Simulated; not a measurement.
The relaxed structure here is a generated cell of SiSe2: the first start was made by placing the elements on the sites of a structure type, and the end was not matched to a known phase here, so it may be hypothetical.

A relaxed structure of SiSe₂. Method: PBEsol (plane waves to 420 eV, PAW, scalar-relativistic).

```xyz
9
Lattice="6.1787 0.0000 0.0000 -3.0894 5.3509 0.0000 0.0000 0.0000 5.8324" Properties=species:S:1:pos:R:3 pbc="T T T"
Se     1.9071     0.0000     0.0000
Se    -0.9535     1.6516     0.0000
Se     2.1358     3.6994     0.0000
Se     3.9586     0.0000     2.9162
Se    -1.9793     3.4282     2.9162
Se     1.1101     1.9227     2.9162
Si     0.0000     0.0000     2.9162
Si     0.0000     3.5673     4.8557
Si     3.0894     1.7836     0.9767
```

Task: Determine the symmetry and give the standard cell with its independent sites.

Result: Space group P321 (No. 150); a = 6.179 Å, b = 6.179 Å, c = 5.832 Å, α = 90.00°, β = 90.00°, γ = 120.00°

```json
[
 {"atom": "Se", "site": "3e", "symmetry": ".2.", "x": "0.0000", "y": "0.3087", "z": "0.0000"},
 {"atom": "Se", "site": "3f", "symmetry": ".2.", "x": "0.3593", "y": "0.3593", "z": "0.5000"},
 {"atom": "Si", "site": "1b", "symmetry": "32.", "x": "0.0000", "y": "0.0000", "z": "0.5000"},
 {"atom": "Si", "site": "2d", "symmetry": "3..", "x": "0.6667", "y": "0.3333", "z": "0.1675"}
]
```

Task: Give the shortest distances between elements (the closest pairs, up to four, under 3.6 Å).

Result: Se–Si 2.22 Å; Se–Se 3.30 Å.

The volume per atom comes out as 21.43 Å³, the density is 4.81 g/cm³ and the band gap is zero (metallic). The density of states at the Fermi level is about 0.32 states/eV/atom (0.05 eV Fermi–Dirac broadening, 9×9×8 k-mesh).

No spin polarisation in the result.

The run could not lose the symmetry of its start: the end is stationary, and may be a saddle point rather than a minimum.
